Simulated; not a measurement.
Input:

Input:
```yaml
crystal:
  lattice:
    - [4.2203453928, 0.0, 0.0]
    - [-2.1101726964, 3.6549263229, 0.0]
    - [0.0, 0.0, 6.7826271646]
  atoms:
    - { symbol: Mg, position: [0.6666666667, 0.3333333333, 0.4975826406] }
    - { symbol: Mg, position: [0.3333333333, 0.6666666667, 0.9975826406] }
    - { symbol: Se, position: [0.6666666667, 0.3333333333, 0.8774173594] }
    - { symbol: Se, position: [0.3333333333, 0.6666666667, 0.3774173594] }
kpoints:
  mp_grid: { grid: [8, 8, 4] }
  band_path:
    path:
      - [[0.0, 0.0, 0.0], [0.5, 0.0, 0.0], [0.3333333333, 0.3333333333, 0.0], [0.0, 0.0, 0.0], [0.0, 0.0, 0.5], [0.5, 0.0, 0.5], [0.3333333333, 0.3333333333, 0.5], [0.0, 0.0, 0.5]]  # Γ-M-K-Γ-A-L-H-A
      - [[0.5, 0.0, 0.5], [0.5, 0.0, 0.0]]  # L-M
      - [[0.3333333333, 0.3333333333, 0.5], [0.3333333333, 0.3333333333, 0.0]]  # H-K
      - [VBM, CBM]
    npoints: 12
basis: { xc_grid: 2 }
hamiltonian:
  xc: pbesol
  pseudopotentials: { kind: paw }
scf:
  n_extra_bands: 8
  convergence: { dr2_threshold: 0.0000000001 }
  occupations: { method: fixed }
checkpoint: { write: static.run }
output:
  forces: true
  stress: true
  eigenvalues: true
  cutoff_correction: 700 eV
  dos:
    e_range: [-15.0, 12.0]
    de: 0.05
    nscf_kmesh: { grid: [12, 12, 6] }
    projected: { site_lists: { cell: [Mg, Se] } }
```

Output (shortened):

```
Pseudopotential: Mg, paw, valence charge 10
Pseudopotential: Se, paw, valence charge 16
Functional definition: PBEsol
Crystal: 4 atoms, lattice volume = 104.622 Å³
Basis set: ecut = 420 eV, 2033 PW (Γ), exchange–correlation on 60×60×96 points (8 copies of the dense FFT grid, shifted against one another)
Bands: 34, of which v1, the nominal top of the filled ones, is band 26 counted from 1 (25 counted from 0)
Symmetry: 12 space group operations
Space group: P63mc (ITA 186), of the structure as read, at distance tolerance 4.7e-5 Å
k-points: 30 of 256 (time reversal used)
SCF iter   1: F=—  HF=-14677.394248 eV  |F-HF|=—  |Δ(HF+E_count)|=         —  Δρ=2.01e-3  dr2=6.33e-3  ethr=1.77e-3  ⟨swp⟩=4.9  Hψ=3603  notcnv=0  defer=174
preconditioner: auto → Resta (q_TF=auto, 2.428 Å⁻¹)
SCF iter   2: F=—  HF=-14677.390919 eV  |F-HF|=—  |Δ(HF+E_count)|=   3.33e-3  Δρ=1.12e-3  dr2=1.72e-3  ethr=1.22e-5  ⟨swp⟩=2.2  Hψ=1686  notcnv=0  defer=180
SCF iter   3: F=—  HF=-14677.390739 eV  |F-HF|=—  |Δ(HF+E_count)|=   1.80e-4  Δρ=3.17e-4  dr2=1.11e-4  ethr=3.32e-6  ⟨swp⟩=2.1  Hψ=1679  notcnv=0  defer=180
SCF iter   4: F=—  HF=-14677.390771 eV  |F-HF|=—  |Δ(HF+E_count)|=   3.26e-5  Δρ=1.01e-4  dr2=1.45e-5  ethr=2.13e-7  ⟨swp⟩=2.0  Hψ=1675  notcnv=0  defer=162
SCF iter   5: F=—  HF=-14677.390776 eV  |F-HF|=—  |Δ(HF+E_count)|=   4.69e-6  Δρ=2.47e-5  dr2=8.77e-7  ethr=2.79e-8  ⟨swp⟩=2.0  Hψ=1129  notcnv=0  defer=82
SCF iter   6: F=—  HF=-14677.390776 eV  |F-HF|=—  |Δ(HF+E_count)|=   5.28e-7  Δρ=7.17e-6  dr2=7.00e-8  ethr=1.69e-9  ⟨swp⟩=2.7  Hψ=1670  notcnv=0  defer=79
SCF iter   7: F=—  HF=-14677.390776 eV  |F-HF|=—  |Δ(HF+E_count)|=   1.21e-7  Δρ=2.95e-6  dr2=7.47e-9  ethr=1.35e-10  ⟨swp⟩=2.0  Hψ=1723  notcnv=0  defer=79
SCF iter   8: F=—  HF=-14677.390776 eV  |F-HF|=—  |Δ(HF+E_count)|=   3.92e-9  Δρ=4.52e-7  dr2=2.70e-10  ethr=1.44e-11  ⟨swp⟩=2.0  Hψ=1723  notcnv=0  defer=79
SCF iter   9: F=-14677.390776 eV  HF=-14677.390776 eV  |F-HF|=2.18e-11  |Δ(HF+E_count)|=  5.49e-10  Δρ=1.89e-7  dr2=2.97e-11  ethr=1.00e-12  ⟨swp⟩=10.2  Hψ=5027  notcnv=0
SCF 1 converged in 9 iterations: F = -14677.390776 eV  dr2 = 2.97e-11
NSCF: frozen V_eff on 28 k-points
NSCF: frozen V_eff on 28 k-points
NSCF: frozen V_eff on 28 k-points
NSCF: frozen V_eff on 12 k-points
NSCF: frozen V_eff on 5 k-points
NSCF: frozen V_eff on 3 k-points
NSCF: frozen V_eff on 3 k-points
NSCF: frozen V_eff on 3 k-points
NSCF: frozen V_eff on 3 k-points
NSCF: frozen V_eff on 124 k-points
NSCF: frozen V_eff on 76 k-points
SCF converged after 9 iterations
Free energy (F): -14677.390776 eV
Harris-Foulkes:  -14677.390776 eV  (|F-HF|=2.18e-11)
Internal energy: -14677.390776 eV  (E = F + TS)
E sigma→0 (E₀):  -14677.390776 eV
Estimated correction to a cutoff of 700 eV: -0.001566 eV
Fermi energy:    4.204628 eV
--- Per-component energies (eV) ---
  E_band       = -1546.326625
  E_kinetic    = 391.522887
  E_local      = -8823.646842  (includes V_loc(G=0)·N_el)
  E_nonlocal   = -995.097735
  E_hartree    = 3884.540380
  E_xc         = -265.468101
  E_vxc        = -272.512031  (∫ρ·V_xc dr)
  E_paw        = -4296.993761  (= ΣΔE_a)
  E_vpaw       = 384.327930  (= ΣTr[D̂ρ^β])
  E_aug_tail   = -0.001183  (compensation charges beyond the density's cutoff)
  E_ewald      = -4574.381047
  E_core_change = 2.134625  (= ΣΔE_core)
  E_smearing   =  0.000000  (= −TS)
  E_closure    =  0.000000  (closes the sum)
  Σ components = -14677.390776   (vs F -14677.390776, Δ=0.00e0)
  [band-id]    e_kinetic+e_local+e_nonlocal+2·e_hartree+e_vxc+e_vpaw+e_augmentation_tail = -1546.326214   (vs E_band -1546.326625, Δ=4.12e-4)
--- Forces (eV/Å), atoms counted from 1 ---
  atom   1  Mg     0.00000000     0.00000000     0.00001710
  atom   2  Mg     0.00000000     0.00000000     0.00001710
  atom   3  Se     0.00000000     0.00000000    -0.00001635
  atom   4  Se     0.00000000     0.00000000    -0.00001635
  max |Σ_I F_I| component: 1.51e-6 eV/Å
--- Stress (GPa, compression-positive) ---
        0.000439       0.000000       0.000000
        0.000000       0.000439       0.000000
        0.000000       0.000000      -0.000203
  P = ⅓ Tr σ = 0.0002 GPa (0.002 kbar)
--- Band table (eV; the first three rows and the last of 30) ---
  k-point 0: bands = ["-69.8708", "-69.8708", "-41.4577", "-41.4577", "-41.4576", "-41.4576", "-41.4564", "-41.4561", "-41.4525", "-41.4525", "-41.4524", "-41.4524", "-36.8162", "-36.8143", "-36.8127", "-36.8127", "-36.8123", "-36.8123", "-7.5350", "-6.9361", …
  k-point 1: bands = ["-69.8708", "-69.8708", "-41.4576", "-41.4576", "-41.4576", "-41.4576", "-41.4564", "-41.4562", "-41.4525", "-41.4525", "-41.4524", "-41.4524", "-36.8160", "-36.8146", "-36.8126", "-36.8126", "-36.8124", "-36.8124", "-7.4569", "-7.0351", …
  k-point 2: bands = ["-69.8708", "-69.8708", "-41.4576", "-41.4576", "-41.4576", "-41.4576", "-41.4563", "-41.4563", "-41.4524", "-41.4524", "-41.4524", "-41.4524", "-36.8153", "-36.8153", "-36.8125", "-36.8125", "-36.8125", "-36.8125", "-7.2563", "-7.2563", …
  k-point 29: bands = ["-69.8708", "-69.8708", "-41.4574", "-41.4574", "-41.4573", "-41.4573", "-41.4562", "-41.4562", "-41.4525", "-41.4525", "-41.4524", "-41.4524", "-36.8154", "-36.8154", "-36.8135", "-36.8135", "-36.8131", "-36.8131", "-6.8324", …
```

Cost: about 60 core-seconds (a rough figure) on shared cores.

Space group P6_3mc (wurtzite). The first step of the workflow began from a Materials Project structure, measured or hypothetical; the Crystallography Open Database copy checked does not list it. COD files the formula under space group No. 225, so this cell is another polymorph or a model. Whether it is the stable phase at ambient conditions was not checked. Symmetry was held in the PBEsol relaxation; whether a distortion lowers the energy is not shown. Scalar-relativistic: spin–orbit coupling is off unless named, which matters more the heavier the elements.

Potentials: the later of the program's two PAW sets.

The program is a plane-wave DFT code.
